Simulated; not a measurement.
Here is the system:

MgTe:
```cif
data_Mg2Te2
_chemical_formula_sum 'Mg2 Te2'
_space_group_name_H-M_alt 'P63mc'
_space_group_IT_number 186
_space_group_name_Hall 'P 6c -2c'
_cell_length_a 4.60877
_cell_length_b 4.60877
_cell_length_c 7.49918
_cell_angle_alpha 90.000
_cell_angle_beta 90.000
_cell_angle_gamma 120.000
loop_
_atom_site_label
_atom_site_type_symbol
_atom_site_symmetry_multiplicity
_atom_site_Wyckoff_symbol
_atom_site_fract_x
_atom_site_fract_y
_atom_site_fract_z
_atom_site_occupancy
Mg1 Mg 2 b 0.66667 0.33333 0.00084 1
Te1 Te 2 b 0.33333 0.66667 0.12436 1
```

This is the PBE-relaxed structure.

All from PBE (plane waves, PAW), unless another level is named. Predict the Bader charges.

Mg +1.54, Te -1.54 e.

Space group P6_3mc (wurtzite). The cell was relaxed with PBE under the symmetry of its start; of distortions, only those at the zone centre were tested. Spin–orbit coupling is left out wherever it is not named.

Potentials: the later of the program's two PAW sets.
